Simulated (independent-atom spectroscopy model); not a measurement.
**X-ray fluorescence of Ge₂SeN₂**

Material: Ge₂SeN₂, density 4.854 g/cm³ (from a DFT-relaxed cell). Simulated primary fluorescence of a thick homogeneous sample (Sherman equation, xraylib cascade cross sections); no secondary enhancement or detector response. Only a fixed set of main lines is modelled (Kα, Kβ; from Sc Lℓ, Lη, Lα, Lβ1-4,6,15, Lγ1-3; from Gd Mα and Mβ, which are rough), and Siegbahn partners within 80 eV are merged at their weighted mean. Lines under 1 keV or 0.3 % are left out.

Conditions: 59.54 keV photons, incidence 60°, take-off 40° from the surface.

| energy (keV) | assignment | relative intensity | depth (μm) |
| --- | --- | --- | --- |
| 9.876 | Ge Kα1,2 | 100.0 | 34 |
| 10.980 | Ge Kβ1,3 | 18.9 | 45 |
| 11.101 | Ge Kβ2 | 0.42 | 47 |
| 11.208 | Se Kα1,2 | 21.7 | 11 |
| 12.494 | Se Kβ1,3 | 4.3 | 14 |

The depth is the 1/e sampling depth of each line in this geometry.

Question: How do the shares of the listed intensity compare with the atomic fractions?

Answer: Ge: 82.1 % of the intensity, 40.0 % of the atoms; Se: 17.9 % of the intensity, 20.0 % of the atoms. Excitation, fluorescence yield and absorption in the matrix differ from line to line. No peak is listed for N (not excited, outside the range or under the cut).
